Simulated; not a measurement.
# Data sheet: ScMo$_{3}$C (DFT)

ScMo3C:
```
ScMo3C
1.0
    4.21706     0.00000     0.00000
    0.00000     4.21706     0.00000
    0.00000     0.00000     4.21706
Sc Mo C
1 3 1
Direct
  0.00000   0.00000   0.00000
  0.00000   0.50000   0.50000
  0.50000   0.00000   0.50000
  0.50000   0.50000   0.00000
  0.50000   0.50000   0.50000
```

Space group Pm-3m (No. 221), anti-perovskite; conventional cell a = 4.2171 Å, b = 4.2171 Å, c = 4.2171 Å, α = 90.00°, β = 90.00°, γ = 90.00°.

Method: r²SCAN (plane waves, PAW). Geometry: relaxed at this level of theory. Other levels are named where they apply.

**Cell and energy**

- Volume per atom = 15.00 Å³
- Density = 7.63 g/cm³
- Formation energy from the elements (no fitted shifts) = 0.064 eV/atom

**Electronic structure**

- Electronic character: metallic (no gap)
- Density of states at the Fermi level: 0.68 states/eV per atom (mean over ±0.08 eV)
- Gap with spin–orbit coupling: none (metallic)

**Mechanics**

- Bulk modulus (Birch–Murnaghan fit) = 222 GPa
- Pressure derivative B′ = 4.1
- Elastic constants (relaxed ions, GPa) = C11 = 346, C12 = 158, C44 = 32.2
- Mechanical stability = stable (all eigenvalues of C positive)
- Hill bulk and shear moduli = 221 and 50.2 GPa
- Young's modulus = 140 GPa
- Poisson's ratio = 0.39
- Debye temperature from the elastic constants = 350 K

**Charges**

- Bader charges: Sc +1.47, Mo +0.11, C -1.79 e

The start of the workflow was typed in or built on a structure type; neither database checked (COD, Materials Project) lists it. Whether it is the stable phase at ambient conditions was not checked. The r²SCAN relaxation kept the symmetry of its start; its stability against distortions is not shown here. The run is not spin-polarised. As this level gives no gap, shear constants depend on the k-mesh and smearing (Fermi–Dirac, 0.1 eV here). The references are the lowest solids computed at this level, not always the standard phases. Scalar-relativistic: spin–orbit coupling is off unless named, which matters more the heavier the elements.

Potentials: the earlier of the program's two PAW sets. The files were generated under PBE; for other functionals the program regenerates the frozen cores, and for LDA and PBEsol the local potential too.
